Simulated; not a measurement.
Input file for the program:

Input:
```yaml
crystal:
  lattice:
    - [4.5256234097, 0.0, 0.0]
    - [-2.2628117049, 3.9193048408, 0.0]
    - [0.0, 0.0, 3.5198612837]
  atoms:
    - { symbol: Sc, position: [0.0, 0.0, 0.0] }
    - { symbol: Be, position: [0.3333333333, 0.6666666667, 0.0] }
    - { symbol: Be, position: [0.6666666667, 0.3333333333, 0.0] }
    - { symbol: Be, position: [0.5, 0.0, 0.5] }
    - { symbol: Be, position: [0.5, 0.5, 0.5] }
    - { symbol: Be, position: [0.0, 0.5, 0.5] }
kpoints:
  mp_grid: { grid: [11, 11, 12] }
hamiltonian:
  xc: r2scan
  pseudopotentials: { kind: paw }
scf:
  occupations: { method: gaussian, width: 0.1 }
relax:
  f_tol: 0.01
  max_steps: 60
  cell: { stress_tol: 0.03 }
output: { eigenvalues: true }
```

Output (shortened):

```
Pseudopotential: Sc, paw, valence charge 11
Pseudopotential: Be, paw, valence charge 2
Functional definition: r2SCAN
Crystal: 6 atoms, lattice volume = 62.433 Å³
Basis set: ecut = 500 eV, 1615 PW (Γ), exchange–correlation on 144×144×108 points (64 copies of the dense FFT grid, shifted against one another)
Bands: 17, of which v1, the nominal top of the filled ones, is band 11 counted from 1 (10 counted from 0)
Symmetry: 24 space group operations
Space group: P6/mmm (ITA 191), of the structure as read, at distance tolerance 4.0e-5 Å
k-points: 112 of 1452
SCF iter   1: F=—  HF=-2608.509405 eV  |F-HF|=—  |Δ(HF+E_count)|=         —  Δρ=8.40e-3  dr2=6.12e-2  dr2_τ=1.36e-1  ethr=1.77e-3  ⟨swp⟩=5.4  Hψ=10179  notcnv=0
preconditioner: auto → none
SCF iter   2: F=—  HF=-2608.548014 eV  |F-HF|=—  |Δ(HF+E_count)|=   3.86e-2  Δρ=3.60e-3  dr2=8.72e-3  dr2_τ=4.80e-4  ethr=2.91e-4  ⟨swp⟩=2.1  Hψ=4262  notcnv=0  defer=205
SCF iter   3: F=—  HF=-2608.548115 eV  |F-HF|=—  |Δ(HF+E_count)|=   1.01e-4  Δρ=8.70e-4  dr2=3.25e-4  dr2_τ=3.32e-5  ethr=4.15e-5  ⟨swp⟩=2.8  Hψ=2852  notcnv=0  defer=205
SCF iter   4: F=—  HF=-2608.548330 eV  |F-HF|=—  |Δ(HF+E_count)|=   2.15e-4  Δρ=2.53e-4  dr2=6.65e-5  dr2_τ=2.18e-6  ethr=1.55e-6  ⟨swp⟩=2.3  Hψ=2579  notcnv=0  defer=205
SCF iter   5: F=—  HF=-2608.548326 eV  |F-HF|=—  |Δ(HF+E_count)|=   4.08e-6  Δρ=9.44e-5  dr2=3.37e-6  dr2_τ=1.20e-7  ethr=3.17e-7  ⟨swp⟩=2.2  Hψ=2393  notcnv=0  defer=205
SCF iter   6: F=—  HF=-2608.548330 eV  |F-HF|=—  |Δ(HF+E_count)|=   4.05e-6  Δρ=2.89e-5  dr2=7.22e-7  dr2_τ=1.96e-8  ethr=1.61e-8  ⟨swp⟩=2.0  Hψ=2774  notcnv=0  defer=205
SCF iter   7: F=-2608.548330 eV  HF=-2608.548330 eV  |F-HF|=1.48e-9  |Δ(HF+E_count)|=   1.04e-7  Δρ=1.29e-5  dr2=8.32e-8  dr2_τ=1.76e-9  ethr=4.76e-10  ⟨swp⟩=7.0  Hψ=8082  notcnv=0
SCF 1 converged in 7 iterations: F = -2608.548330 eV  dr2 = 8.32e-8
relax step   1: F+E_penalty+E_count = -2608.54833019 eV  Δ(F+E_penalty+E_count) = +0.000e0 eV  max|allowed force component| = 2.698e-18 eV/Å  Δτ_max = 0.0000 Å  P = +0.003 GPa  Ω = 62.433 Å³  (7 SCF iters, dr2 threshold 1.00e-7 eV, accepted)
Crystal: 6 atoms, lattice volume = 62.492 Å³
iter 1 solved again at ethr=1.05e-7 eV; its pass at ethr=3.10e-3 eV (dr2=2.20e-5 eV) is discarded
SCF iter   1: F=—  HF=-2608.548945 eV  |F-HF|=—  |Δ(HF+E_count)|=         —  Δρ=1.75e-4  dr2=1.97e-5  dr2_τ=2.23e-4  ethr=1.05e-7  ⟨swp⟩=3.2  Hψ=11552  notcnv=0
preconditioner: auto → none
SCF iter   2: F=—  HF=-2608.549292 eV  |F-HF|=—  |Δ(HF+E_count)|=   3.47e-4  Δρ=9.30e-5  dr2=4.41e-6  dr2_τ=2.00e-7  ethr=9.38e-8  ⟨swp⟩=2.0  Hψ=3091  notcnv=0
SCF iter   3: F=—  HF=-2608.549295 eV  |F-HF|=—  |Δ(HF+E_count)|=   2.75e-6  Δρ=5.27e-5  dr2=1.58e-6  dr2_τ=4.77e-8  ethr=2.10e-8  ⟨swp⟩=2.3  Hψ=2522  notcnv=0
SCF iter   4: F=—  HF=-2608.549296 eV  |F-HF|=—  |Δ(HF+E_count)|=   1.56e-6  Δρ=3.29e-5  dr2=1.03e-6  dr2_τ=3.48e-8  ethr=2.86e-9  ⟨swp⟩=5.0  Hψ=8111  notcnv=0
SCF iter   5: F=-2608.549297 eV  HF=-2608.549297 eV  |F-HF|=3.56e-9  |Δ(HF+E_count)|=   1.33e-7  Δρ=7.00e-6  dr2=3.92e-8  dr2_τ=2.29e-10  ethr=2.86e-9  ⟨swp⟩=2.2  Hψ=5984  notcnv=0
SCF 2 converged in 5 iterations: F = -2608.549297 eV  dr2 = 3.92e-8
relax step   2: F+E_penalty+E_count = -2608.54929655 eV  Δ(F+E_penalty+E_count) = -9.664e-4 eV  max|allowed force component| = 3.951e-18 eV/Å  Δτ_max = 0.0000 Å  P = -0.081 GPa  Ω = 62.492 Å³  energy of the carried Pulay correction = -1.812e-5 eV  (5 SCF …
Crystal: 6 atoms, lattice volume = 62.455 Å³
iter 1 solved again at ethr=7.50e-9 eV; its pass at ethr=3.10e-3 eV (dr2=1.57e-6 eV) is discarded
SCF iter   1: F=—  HF=-2608.549330 eV  |F-HF|=—  |Δ(HF+E_count)|=         —  Δρ=3.19e-5  dr2=1.43e-6  dr2_τ=6.79e-6  ethr=7.50e-9  ⟨swp⟩=2.2  Hψ=10639  notcnv=0
preconditioner: auto → none
SCF iter   2: F=—  HF=-2608.549342 eV  |F-HF|=—  |Δ(HF+E_count)|=   1.13e-5  Δρ=2.28e-5  dr2=4.11e-7  dr2_τ=2.75e-8  ethr=6.79e-9  ⟨swp⟩=2.0  Hψ=3087  notcnv=0
SCF iter   3: F=-2608.549342 eV  HF=-2608.549342 eV  |F-HF|=1.46e-8  |Δ(HF+E_count)|=   5.58e-8  Δρ=9.46e-6  dr2=5.47e-8  dr2_τ=3.67e-9  ethr=2.71e-10  ⟨swp⟩=2.1  Hψ=6655  notcnv=0
SCF 3 converged in 3 iterations: F = -2608.549342 eV  dr2 = 5.47e-8
relax step   3: F+E_penalty+E_count = -2608.54934177 eV  Δ(F+E_penalty+E_count) = -4.522e-5 eV  max|allowed force component| = 8.383e-18 eV/Å  Δτ_max = 0.0000 Å  P = -0.018 GPa  Ω = 62.455 Å³  energy of the carried Pulay correction = -9.056e-6 eV  (3 SCF …
Crystal: 6 atoms, lattice volume = 62.455 Å³
iter 1 solved again at ethr=1.22e-7 eV; its pass at ethr=3.10e-3 eV (dr2=2.56e-5 eV) is discarded
SCF iter   1: F=—  HF=-2608.549352 eV  |F-HF|=—  |Δ(HF+E_count)|=         —  Δρ=1.13e-5  dr2=5.75e-8  dr2_τ=3.46e-8  ethr=1.22e-7  ⟨swp⟩=2.3  Hψ=14092  notcnv=0
preconditioner: auto → none
SCF iter   2: F=—  HF=-2608.549353 eV  |F-HF|=—  |Δ(HF+E_count)|=   4.84e-7  Δρ=6.37e-6  dr2=1.81e-8  dr2_τ=2.56e-9  ethr=2.74e-10  ⟨swp⟩=2.2  Hψ=2712  notcnv=0
SCF iter   3: F=—  HF=-2608.549353 eV  |F-HF|=—  |Δ(HF+E_count)|=   8.55e-9  Δρ=3.48e-6  dr2=8.35e-9  dr2_τ=7.43e-10  ethr=8.63e-11  ⟨swp⟩=2.0  Hψ=2951  notcnv=0
SCF iter   4: F=—  HF=-2608.549353 eV  |F-HF|=—  |Δ(HF+E_count)|=   1.72e-9  Δρ=3.89e-7  dr2=7.89e-11  dr2_τ=6.46e-12  ethr=3.98e-11  ⟨swp⟩=2.4  Hψ=2639  notcnv=0
SCF iter   5: F=-2608.549353 eV  HF=-2608.549353 eV  |F-HF|=1.00e-11  |Δ(HF+E_count)|=  1.11e-10  Δρ=9.22e-8  dr2=4.31e-12  dr2_τ=2.13e-13  ethr=1.00e-12  ⟨swp⟩=5.1  Hψ=6672  notcnv=0
SCF 4 converged in 5 iterations: F = -2608.549353 eV  dr2 = 4.31e-12
relax step   4: F+E_penalty+E_count = -2608.54935294 eV  Δ(F+E_penalty+E_count) = -1.116e-5 eV  max|allowed force component| = 6.070e-18 eV/Å  Δτ_max = 0.0000 Å  P = -0.018 GPa  Ω = 62.455 Å³  stress off target by 2.51e-2 GPa  SCF on the basis re-selected at …
basis re-selected at this cell: Δ(F+E_penalty+E_count) = -1.116e-5 eV, ΔP =  0.000 GPa vs the last step
the relaxation is at rest under the 24 symmetry operations that the run kept from its start: a minimum is not shown …
SCF converged after 5 iterations
Stability not checked: this state was not tested for a lower state beside it, because too few of the mixer's solves of this state at the end of the SCF gave a …
Free energy (F): -2608.549353 eV
Harris-Foulkes:  -2608.549353 eV  (|F-HF|=1.00e-11)
Internal energy: -2608.543293 eV  (E = F + TS)
E sigma→0 (E₀):  -2608.546323 eV
Entropy (-TS):   -0.006060 eV (-1.010 meV/atom)
Fermi energy:    8.076357 eV
--- Per-component energies (eV) ---
  E_band       = -150.189441
  E_kinetic    = 363.390294
  E_local      = -942.117541  (includes V_loc(G=0)·N_el)
  E_nonlocal   = 102.474849
  E_hartree    = 346.626524
  E_xc         = -194.959776
  E_vxc        = -252.727416  (∫ρ·V_xc dr)
  E_paw        = -1268.494505  (= ΣΔE_a)
  E_vpaw       = -127.906492  (= ΣTr[D̂ρ^β])
  E_aug_tail   = 0.000003  (compensation charges beyond the density's cutoff)
  E_vtau       = 13.443808  (kinetic-family band-sum trace: ∫τ·v_τ [+ j·A + Jᵃ·Aᵃ] dr)
  E_ewald      = -1015.164514
  E_core_change = -0.298627  (= ΣΔE_core)
  E_smearing   = -0.006060  (= −TS)
  E_closure    =  0.000000  (closes the sum)
  Σ components = -2608.549353   (vs F -2608.549353, Δ=0.00e0)
  [band-id]    e_kinetic+e_local+e_nonlocal+2·e_hartree+e_vxc+e_vpaw+e_augmentation_tail+e_vtau = -150.189447   (vs E_band -150.189441, Δ=-6.09e-6)
--- Forces (eV/Å), atoms counted from 1 ---
  atom   1  Sc     0.00000000     0.00000000     0.00000000
  atom   2  Be     0.00000000     0.00000000     0.00000000
  atom   3  Be     0.00000000     0.00000000     0.00000000
  atom   4  Be     0.00000000     0.00000000     0.00000000
  atom   5  Be     0.00000000     0.00000000     0.00000000
  atom   6  Be     0.00000000     0.00000000     0.00000000
  max |Σ_I F_I| component: 1.73e-18 eV/Å
--- Stress (GPa, compression-positive) ---
       -0.014663       0.000000       0.000000
        0.000000      -0.014663       0.000000
        0.000000       0.000000      -0.025120
  P = ⅓ Tr σ = -0.0181 GPa (-0.181 kbar)
--- Band table (eV; the first three rows and the last of 112) ---
  k-point 0: bands = ["-42.8348", "-20.5369", "-20.5369", "-20.4147", "-1.4520", "4.6865", "5.3384", "5.3384", "6.6290", "7.3096", "7.3096", "8.1586", "11.0526", "11.0526", "13.6924", "13.9984", "13.9984"]
  k-point 1: bands = ["-42.8342", "-20.5359", "-20.5359", "-20.4224", "-1.3790", "4.7059", "5.3686", "5.3686", "6.0659", "7.2919", "7.2919", "8.5944", "11.0958", "11.0958", "13.8526", "13.9703", "13.9703"]
  k-point 2: bands = ["-42.8326", "-20.5332", "-20.5332", "-20.4434", "-1.1612", "4.7603", "5.0419", "5.4539", "5.4539", "7.2425", "7.2425", "9.3247", "11.2289", "11.2289", "13.2997", "13.7961", "13.7961"]
  k-point 111: bands = ["-42.8258", "-20.5351", "-20.5324", "-20.5264", "2.3590", "2.7470", "3.3371", "3.6027", "5.2742", "5.6507", "8.8517", "9.7942", "10.0271", "10.0618", "12.5770", "14.6858", "14.6900"]
--- Relaxed structure (3 steps of the walk, 3 accepted, 1 SCFs on fresh bases) ---
  F+E_penalty+E_count = -2608.54935294 eV   max|allowed force component| = 6.070e-18 eV/Å   (the final SCF, on the basis selected at the relaxed cell)
  cell:  # Å, volume = 62.4546 Å³
    - [4.534951594693371, 2.892702109227796e-11, 0.0]
    - [-2.267475797371737, 3.9273832859227475, 0.0]
    - [0.0, 0.0, 3.506616577472262]
  atoms:
    - { symbol: Sc, position: [0.0, 0.0, 1.2868893973670072e-85] }
    - { symbol: Be, position: [0.3333333333333334, 0.6666666666666669, 0.0] }
    - { symbol: Be, position: [0.6666666666666669, 0.33333333333333337, 0.0] }
    - { symbol: Be, position: [0.5000000000000001, 0.0, 0.5] }
    - { symbol: Be, position: [0.5, 0.5, 0.5] }
    - { symbol: Be, position: [5.551115123125783e-17, 0.5, 0.5] }
```

Cost: very roughly 50 core-seconds on shared cores.

The workflow started from a Materials Project entry (that database holds measured and hypothetical structures alike); the Crystallography Open Database copy checked does not list it. Whether it is the stable phase at ambient conditions was not checked. The r²SCAN relaxation kept the symmetry of its start; whether a distortion lowers the energy is not shown. No spin polarisation was allowed.

Potentials: the later of the program's two PAW sets.

The program is a plane-wave DFT code.
